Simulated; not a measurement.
A run. Input:

Input:
```yaml
crystal:
  lattice:
    - [3.5740789955, 0.0, 0.0]
    - [-1.7870394978, 3.0952432053, 0.0]
    - [0.0, 0.0, 5.9049588378]
  atoms:
    - { symbol: La, position: [0.3333333333, 0.6666666667, 0.25] }
    - { symbol: La, position: [0.6666666667, 0.3333333333, 0.75] }
kpoints:
  mp_grid: { grid: [28, 28, 15] }
hamiltonian:
  xc: lda
  pseudopotentials: { paw: { folder: ./paw }, kind: paw }
scf:
  occupations: { method: fermi_dirac, width: 0.1 }
elastic: { mode: relaxed_ion, stencil: two_point, amplitude: 0.005, f_tol: 0.0005 }
```

Output (shortened):

```
Pseudopotential: La, paw, valence charge 11
Functional definition: SPW92
Crystal: 2 atoms, lattice volume = 65.324 Å³
Basis set: ecut = 420 eV, 1285 PW (Γ)
Bands: 15, of which v1, the nominal top of the filled ones, is band 11 counted from 1 (10 counted from 0)
Symmetry: 24 space group operations
Space group: P63/mmc (ITA 194), of the structure as read, at distance tolerance 4.0e-5 Å
k-points: 640 of 11760
SCF 1 converged in 10 iterations: F = -12152.610309 eV  dr2 = 1.16e-14
Crystal: 2 atoms, lattice volume = 64.998 Å³
Symmetry: 8 space group operations
k-points: 1688 of 11760
SCF 2 converged in 9 iterations: F = -12152.609825 eV  dr2 = 2.63e-14
relax step   1: F+E_penalty+E_count = -12152.60982544 eV  Δ(F+E_penalty+E_count) = +0.000e0 eV  max|allowed force component| = 2.148e-3 eV/Å  Δτ_max = 0.0000 Å  (9 SCF iters, accepted)
Crystal: 2 atoms, lattice volume = 64.998 Å³
SCF 3 converged in 6 iterations: F = -12152.609830 eV  dr2 = 5.57e-14
relax step   2: F+E_penalty+E_count = -12152.60982982 eV  Δ(F+E_penalty+E_count) = -4.388e-6 eV  max|allowed force component| = 1.754e-3 eV/Å  Δτ_max = 0.0011 Å  (6 SCF iters, accepted)
Crystal: 2 atoms, lattice volume = 64.998 Å³
SCF 4 converged in 7 iterations: F = -12152.609839 eV  dr2 = 3.97e-14
relax step   3: F+E_penalty+E_count = -12152.60983882 eV  Δ(F+E_penalty+E_count) = -8.996e-6 eV  max|allowed force component| = 5.475e-5 eV/Å  Δτ_max = 0.0050 Å  (7 SCF iters, accepted)
Crystal: 2 atoms, lattice volume = 64.998 Å³
SCF 5 converged in 2 iterations: F = -12152.609839 eV  dr2 = 1.75e-14
Crystal: 2 atoms, lattice volume = 65.651 Å³
Basis set: ecut = 420 eV, 1287 PW (Γ)
SCF 6 converged in 9 iterations: F = -12152.610256 eV  dr2 = 2.49e-14
relax step   1: F+E_penalty+E_count = -12152.61025610 eV  Δ(F+E_penalty+E_count) = +0.000e0 eV  max|allowed force component| = 2.077e-3 eV/Å  Δτ_max = 0.0000 Å  (9 SCF iters, accepted)
Crystal: 2 atoms, lattice volume = 65.651 Å³
SCF 7 converged in 7 iterations: F = -12152.610267 eV  dr2 = 4.55e-14
relax step   2: F+E_penalty+E_count = -12152.61026692 eV  Δ(F+E_penalty+E_count) = -1.082e-5 eV  max|allowed force component| = 3.327e-4 eV/Å  Δτ_max = 0.0061 Å  (7 SCF iters, accepted)
Crystal: 2 atoms, lattice volume = 65.651 Å³
SCF 8 converged in 2 iterations: F = -12152.610267 eV  dr2 = 1.94e-14
Crystal: 2 atoms, lattice volume = 64.998 Å³
Basis set: ecut = 420 eV, 1273 PW (Γ)
SCF 9 converged in 8 iterations: F = -12152.609959 eV  dr2 = 7.58e-14
Crystal: 2 atoms, lattice volume = 65.651 Å³
SCF 10 converged in 6 iterations: F = -12152.610100 eV  dr2 = 2.82e-15
Crystal: 2 atoms, lattice volume = 65.324 Å³
Symmetry: 4 space group operations
k-points: 3053 of 11760
SCF 11 converged in 8 iterations: F = -12152.610270 eV  dr2 = 8.93e-14
relax step   1: F+E_penalty+E_count = -12152.61026976 eV  Δ(F+E_penalty+E_count) = +0.000e0 eV  max|allowed force component| = 7.153e-5 eV/Å  Δτ_max = 0.0000 Å  (8 SCF iters, accepted)
Crystal: 2 atoms, lattice volume = 65.324 Å³
SCF 12 converged in 2 iterations: F = -12152.610270 eV  dr2 = 3.83e-14
Crystal: 2 atoms, lattice volume = 65.324 Å³
SCF 13 converged in 8 iterations: F = -12152.610270 eV  dr2 = 8.17e-14
relax step   1: F+E_penalty+E_count = -12152.61026976 eV  Δ(F+E_penalty+E_count) = +0.000e0 eV  max|allowed force component| = 7.153e-5 eV/Å  Δτ_max = 0.0000 Å  (8 SCF iters, accepted)
Crystal: 2 atoms, lattice volume = 65.324 Å³
SCF 14 converged in 2 iterations: F = -12152.610270 eV  dr2 = 3.59e-14
SCF converged after 10 iterations
Free energy (F): -12152.610309 eV
Harris-Foulkes:  -12152.610309 eV  (|F-HF|=5.46e-12)
Internal energy: -12152.495332 eV  (E = F + TS)
E sigma→0 (E₀):  -12152.552821 eV
Entropy (-TS):   -0.114977 eV (-57.489 meV/atom)
Fermi energy:    12.419436 eV
--- Per-component energies (eV) ---
  E_band       = -56.360324
  E_kinetic    = 377.712941
  E_local      = -558.984944  (includes V_loc(G=0)·N_el)
  E_nonlocal   = 181.792934
  E_hartree    = 193.581582
  E_xc         = -285.530543
  E_vxc        = -292.080866  (∫ρ·V_xc dr)
  E_paw        = -10487.468806  (= ΣΔE_a)
  E_vpaw       = -151.963552  (= ΣTr[D̂ρ^β])
  E_aug_tail   = -0.000002  (compensation charges beyond the density's cutoff)
  E_ewald      = -1574.242146
  E_core_change = 0.643652  (= ΣΔE_core)
  E_smearing   = -0.114977  (= −TS)
  E_closure    = 0.000000  (closes the sum)
  Σ components = -12152.610309   (vs F -12152.610309, Δ=0.00e0)
--- Forces (eV/Å), atoms counted from 1 ---
  atom   1  La     0.00000000     0.00000000     0.00000000
  atom   2  La     0.00000000     0.00000000     0.00000000
  max |Σ_I F_I| component: 2.31e-18 eV/Å
--- Stress (GPa, compression-positive) ---
        0.104379       0.000000       0.000000
        0.000000       0.104379       0.000000
        0.000000       0.000000       0.033861
  P = ⅓ Tr σ = 0.0809 GPa (0.809 kbar)
--- Band table (eV; the first three rows and the last of 640) ---
  k-point 0: bands = ["-20.3233", "-20.0153", "-4.8794", "-3.1300", "-3.1300", "-2.9177", "-2.8904", "-2.8904", "9.3386", "10.5413", "13.4080", "13.8526", "13.8526", "13.9578", "14.0372"]
  k-point 1: bands = ["-20.3201", "-20.0188", "-4.8609", "-3.1275", "-3.1275", "-2.9433", "-2.8931", "-2.8931", "9.3796", "10.5520", "13.4013", "13.8515", "13.8515", "13.9060", "14.0186"]
  k-point 2: bands = ["-20.3106", "-20.0292", "-4.8059", "-3.1199", "-3.1199", "-3.0182", "-2.9010", "-2.9010", "9.4991", "10.5829", "13.3717", "13.8120", "13.8492", "13.8492", "13.9632"]
  k-point 639: bands = ["-19.9186", "-19.9172", "-4.5057", "-4.5034", "-4.1682", "-4.1083", "-3.2699", "-3.2622", "11.6133", "11.6136", "12.0890", "12.3354", "13.6196", "13.6373", "14.0009"]
--- Elastic constants: 3 strain directions × 2 members + reference (group order 24) ---
  dense FFT box of the reference and of every strained cell: 25×25×40
  strains applied: 11, 33, 23; error gains …
  C = ∂σ_k/∂η_j (tension-positive GPa; Voigt order 11 22 33 23 13 12):
        50.305     11.030     18.124      0.000      0.000      0.000
        11.030     50.305     18.124      0.000      0.000      0.000
        18.049     18.049     54.887      0.000      0.000      0.000
         0.000      0.000      0.000      7.723      0.000      0.000
         0.000      0.000      0.000      0.000      7.723      0.000
         0.000      0.000      0.000      0.000      0.000     19.637
  reference stress σ⁰ (GPa):     -0.104     -0.104     -0.034      0.000      0.000      0.000
  moduli (Voigt/Reuss/Hill, GPa): K = 27.77/27.46/27.61   G = 14.24/11.84/13.04   E = 33.80   ν = 0.296
  mechanically stable: yes (min eigenvalue of sym C = 7.72 GPa)
  strain η (Voigt 11):  stress-route row diagonal C_11 = 50.30 GPa, energy-path curvature d²(F+E_count+ΔE)/dδ²/Ω₀ = 50.31 GPa
         δ    σ_11 (GPa)             F (eV)   n_scf  n_hpsi   n_pw
    -5.000e-3      -0.3581      -12152.6098388       2  410751   1296   relax 3 steps, max|allowed force component| 5.47e-5 eV/Å
     5.000e-3       0.1450      -12152.6102669       2  410850   1306   relax 2 steps, max|allowed force component| 3.33e-4 eV/Å
  strain η (Voigt 33):  stress-route row diagonal C_33 = 54.89 GPa, energy-path curvature d²(F+E_count+ΔE)/dδ²/Ω₀ = 54.89 GPa
         δ    σ_33 (GPa)             F (eV)   n_scf  n_hpsi   n_pw
    -5.000e-3      -0.3101      -12152.6099594       8  260220   1296   relax 0 steps, max|allowed force component| 4.63e-18 eV/Å
     5.000e-3       0.2388      -12152.6100997       6  221677   1305   relax 0 steps, max|allowed force component| 2.31e-18 eV/Å
  strain η (Voigt 23):  stress-route row diagonal C_44 = 7.72 GPa, energy-path curvature d²(F+E_count+ΔE)/dδ²/Ω₀ = 7.76 GPa
         δ    σ_23 (GPa)             F (eV)   n_scf  n_hpsi   n_pw
    -5.000e-3      -0.0386      -12152.6102698       2  744185   1302   relax 1 steps, max|allowed force component| 7.15e-5 eV/Å
     5.000e-3       0.0386      -12152.6102698       2  743860   1302   relax 1 steps, max|allowed force component| 7.15e-5 eV/Å
```

Cost: about 22 core-minutes (a rough figure) on shared cores.

Space group P6_3/mmc (hcp (Mg type)). The workflow started from an entry of the Crystallography Open Database (COD). Its sites differ from those of the usual phase in this space group: another stacking or structure type. The cell was relaxed with LDA under the symmetry of its start; whether a distortion lowers the energy is not shown. As this level gives no gap, shear constants depend on the k-mesh and smearing (Fermi–Dirac, 0.1 eV here). Axis ratios of metals converge slowly with the k-mesh, so a and c are less sure than the volume. Spin–orbit coupling is left out wherever it is not named.

Potentials: the earlier of the program's two PAW sets. The files were generated under PBE; for other functionals the program regenerates the frozen cores, and for LDA and PBEsol the local potential too.

The program is a plane-wave DFT code.
